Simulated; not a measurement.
A run. Input:

Input:
```yaml
crystal:
  lattice:
    - [0.0, 3.7568169864, 3.7568169864]
    - [3.7568169864, 0.0, 3.7568169864]
    - [3.7568169864, 3.7568169864, 0.0]
  atoms:
    - { symbol: C, position: [0.5705393378, 0.2883819866, 0.5705393378] }
    - { symbol: C, position: [0.9616180134, 0.6794606622, 0.6794606622] }
    - { symbol: C, position: [0.5705393378, 0.5705393378, 0.2883819866] }
    - { symbol: C, position: [0.6794606622, 0.9616180134, 0.6794606622] }
    - { symbol: C, position: [0.5705393378, 0.5705393378, 0.5705393378] }
    - { symbol: C, position: [0.6794606622, 0.6794606622, 0.6794606622] }
    - { symbol: C, position: [0.2883819866, 0.5705393378, 0.5705393378] }
    - { symbol: C, position: [0.6794606622, 0.6794606622, 0.9616180134] }
kpoints:
  mp_grid: { grid: [7, 7, 7] }
  band_path:
    path:
      - [[0.0, 0.0, 0.0], [0.5, 0.0, 0.5], [0.625, 0.25, 0.625]]  # Γ-X-U
      - [[0.375, 0.375, 0.75], [0.0, 0.0, 0.0], [0.5, 0.5, 0.5], [0.5, 0.25, 0.75], [0.5, 0.0, 0.5]]  # K-Γ-L-W-X
      - [VBM, CBM]
    npoints: 18
basis: { xc_grid: 2 }
hamiltonian:
  xc: pbe
  pseudopotentials: { paw: { folder: ./paw }, kind: paw }
scf:
  n_extra_bands: 16
  convergence: { dr2_threshold: 0.0000000001 }
  occupations: { method: fixed }
checkpoint: { write: static.run }
output:
  forces: true
  stress: true
  eigenvalues: true
  cutoff_correction: 700 eV
  dos:
    e_range: [-15.0, 12.0]
    de: 0.05
    nscf_kmesh: { grid: [10, 10, 10] }
    projected: { site_lists: { cell: [C] } }
```

Output (shortened):

```
Pseudopotential: C, paw, valence charge 4
Functional definition: PBE
Crystal: 8 atoms, lattice volume = 106.045 Å³
Basis set: ecut = 420 eV, 2085 PW (Γ), exchange–correlation on 72×72×72 points (8 copies of the dense FFT grid, shifted against one another)
Bands: 32, of which v1, the nominal top of the filled ones, is band 16 counted from 1 (15 counted from 0)
Symmetry: 48 space group operations
Space group: Fd-3m (ITA 227), of the structure as read, at distance tolerance 4.7e-5 Å
k-points: 20 of 343
SCF iter   1: F=—  HF=-2001.248502 eV  |F-HF|=—  |Δ(HF+E_count)|=         —  Δρ=8.55e-2  dr2=1.03e1  ethr=3.10e-3  ⟨swp⟩=4.8  Hψ=2584  notcnv=0  defer=266
preconditioner: auto → none
SCF iter   2: F=—  HF=-1997.180747 eV  |F-HF|=—  |Δ(HF+E_count)|=    4.07e0  Δρ=2.53e-2  dr2=4.24e-1  ethr=3.10e-3  ⟨swp⟩=3.0  Hψ=1280  notcnv=0  defer=275
SCF iter   3: F=—  HF=-1997.087958 eV  |F-HF|=—  |Δ(HF+E_count)|=   9.28e-2  Δρ=8.36e-3  dr2=2.97e-2  ethr=1.33e-3  ⟨swp⟩=3.0  Hψ=779  notcnv=0  defer=277
SCF iter   4: F=—  HF=-1997.091803 eV  |F-HF|=—  |Δ(HF+E_count)|=   3.85e-3  Δρ=1.12e-3  dr2=5.06e-4  ethr=9.28e-5  ⟨swp⟩=2.6  Hψ=633  notcnv=0  defer=279
SCF iter   5: F=—  HF=-1997.092030 eV  |F-HF|=—  |Δ(HF+E_count)|=   2.26e-4  Δρ=6.47e-5  dr2=1.70e-6  ethr=1.58e-6  ⟨swp⟩=2.3  Hψ=779  notcnv=0  defer=279
SCF iter   6: F=—  HF=-1997.092026 eV  |F-HF|=—  |Δ(HF+E_count)|=   3.29e-6  Δρ=1.10e-5  dr2=5.09e-8  ethr=5.32e-9  ⟨swp⟩=2.4  Hψ=966  notcnv=0  defer=239
SCF iter   7: F=—  HF=-1997.092026 eV  |F-HF|=—  |Δ(HF+E_count)|=   2.56e-9  Δρ=8.36e-7  dr2=3.22e-10  ethr=1.59e-10  ⟨swp⟩=2.4  Hψ=742  notcnv=0  defer=240
SCF iter   8: F=-1997.092026 eV  HF=-1997.092026 eV  |F-HF|=4.32e-12  |Δ(HF+E_count)|=  1.46e-11  Δρ=1.10e-7  dr2=6.99e-12  ethr=1.00e-12  ⟨swp⟩=13.3  Hψ=4244  notcnv=0
SCF 1 converged in 8 iterations: F = -1997.092026 eV  dr2 = 6.99e-12
NSCF: frozen V_eff on 16 k-points
NSCF: frozen V_eff on 16 k-points
NSCF: frozen V_eff on 8 k-points
NSCF: frozen V_eff on 2 k-points
NSCF: frozen V_eff on 2 k-points
NSCF: frozen V_eff on 2 k-points
NSCF: frozen V_eff on 2 k-points
NSCF: frozen V_eff on 129 k-points
NSCF: frozen V_eff on 47 k-points
SCF converged after 8 iterations
Free energy (F): -1997.092026 eV
Harris-Foulkes:  -1997.092026 eV  (|F-HF|=4.32e-12)
Internal energy: -1997.092026 eV  (E = F + TS)
E sigma→0 (E₀):  -1997.092026 eV
Estimated correction to a cutoff of 700 eV: -0.014728 eV
Fermi energy:    4.336924 eV
--- Per-component energies (eV) ---
  E_band       = -191.584413
  E_kinetic    = 714.406689
  E_local      = -2067.733241  (includes V_loc(G=0)·N_el)
  E_nonlocal   = 182.384549
  E_hartree    = 751.455637
  E_xc         = -374.431517
  E_vxc        = -461.103554  (∫ρ·V_xc dr)
  E_paw        = -800.519830  (= ΣΔE_a)
  E_vpaw       = -62.450312  (= ΣTr[D̂ρ^β])
  E_aug_tail   = 0.000162  (compensation charges beyond the density's cutoff)
  E_ewald      = -402.654475
  E_smearing   =  0.000000  (= −TS)
  E_closure    =  0.000000  (closes the sum)
  Σ components = -1997.092026   (vs F -1997.092026, Δ=0.00e0)
  [band-id]    e_kinetic+e_local+e_nonlocal+2·e_hartree+e_vxc+e_vpaw+e_augmentation_tail = -191.584433   (vs E_band -191.584413, Δ=-1.98e-5)
--- Forces (eV/Å), atoms counted from 1 ---
  atom   1  C     -0.00124882     0.00124882    -0.00124882
  atom   2  C     -0.00124882     0.00124882     0.00124882
  atom   3  C     -0.00124882    -0.00124882     0.00124882
  atom   4  C      0.00124882    -0.00124882     0.00124882
  atom   5  C      0.00124882     0.00124882     0.00124882
  atom   6  C     -0.00124882    -0.00124882    -0.00124882
  atom   7  C      0.00124882    -0.00124882    -0.00124882
  atom   8  C      0.00124882     0.00124882    -0.00124882
  max |Σ_I F_I| component: 5.51e-17 eV/Å
--- Stress (GPa, compression-positive) ---
       -0.005013       0.000000       0.000000
        0.000000      -0.005013       0.000000
        0.000000       0.000000      -0.005013
  P = ⅓ Tr σ = -0.0050 GPa (-0.050 kbar)
--- Band table (eV; the first three rows and the last of 20) ---
  k-point 0: bands = ["-18.5190", "-17.6297", "-10.0686", "-10.0686", "-10.0686", "-8.4133", "-6.2207", "-6.2207", "-6.2207", "-1.5217", "-1.5217", "-1.5217", "-1.3748", "-1.3748", "4.3369", "4.3369", "6.6193", "6.6193", "6.6193", "6.8192", "9.2103", …
  k-point 1: bands = ["-18.4890", "-17.6656", "-10.0937", "-10.0937", "-10.0610", "-8.5279", "-6.1134", "-6.1134", "-5.9530", "-1.9645", "-1.9645", "-1.7638", "-0.9751", "-0.9751", "3.8488", "3.8488", "6.6249", "6.8295", "7.1484", "7.1484", "9.3451", …
  k-point 2: bands = ["-18.4100", "-17.7578", "-10.1475", "-10.1475", "-10.0460", "-8.7309", "-5.8530", "-5.8530", "-5.3097", "-2.4462", "-2.4462", "-2.3950", "-0.6061", "-0.6061", "3.1003", "3.1003", "6.6377", "6.9947", "7.8836", "7.8836", "9.1868", …
  k-point 19: bands = ["-18.1557", "-18.0334", "-10.3573", "-10.3028", "-9.5643", "-9.2906", "-4.9361", "-4.8007", "-4.0931", "-3.9112", "-3.6857", "-3.3858", "0.3458", "0.8134", "0.9819", "1.6138", "7.6540", "7.9997", "8.4617", "8.8487", "9.5712", "9.6108", …
```

Cost: very roughly 27 core-seconds on shared cores.

The start of the workflow was typed in or built on a structure type. Its sites differ from those of the usual phase in this space group: another stacking or structure type. Symmetry was held in the PBE relaxation; whether a distortion lowers the energy is not shown.

Potentials: the earlier of the program's two PAW sets.

The program is a plane-wave DFT code.
